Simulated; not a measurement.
Consider the following.

YNi2:
```yaml
crystal:
  lattice:
    - [0.00000, 3.56085, 3.56085]
    - [3.56085, 0.00000, 3.56085]
    - [3.56085, 3.56085, 0.00000]
  atoms:
    - { symbol: Ni, position: [0.12500, 0.12500, 0.12500] }
    - { symbol: Ni, position: [0.62500, 0.12500, 0.12500] }
    - { symbol: Ni, position: [0.12500, 0.12500, 0.62500] }
    - { symbol: Ni, position: [0.12500, 0.62500, 0.12500] }
    - { symbol: Y, position: [0.50000, 0.50000, 0.50000] }
    - { symbol: Y, position: [0.75000, 0.75000, 0.75000] }
```

This is the r²SCAN-relaxed structure.

### Question
All from DFT-r²SCAN with PAW potentials, unless another level is named. Estimate the density of states at the Fermi level.

### Answer
0.32 states/eV per atom (mean over ±0.08 eV).

### Question
What about the formation energy from the elements (no fitted shifts)?

### Answer
-0.38 eV/atom.

Space group Fd-3m (cubic Laves (MgCu2 type)). The workflow started from an entry of the Crystallography Open Database (COD). Whether it is the stable phase at ambient conditions was not checked. The cell was relaxed with r²SCAN under the symmetry of its start; its stability against distortions is not shown here. The workflow began spin-polarised and lost its moments. The references are the lowest solids computed at this level, not always the standard phases. Spin–orbit coupling is left out wherever it is not named.

Potentials: the later of the program's two PAW sets.
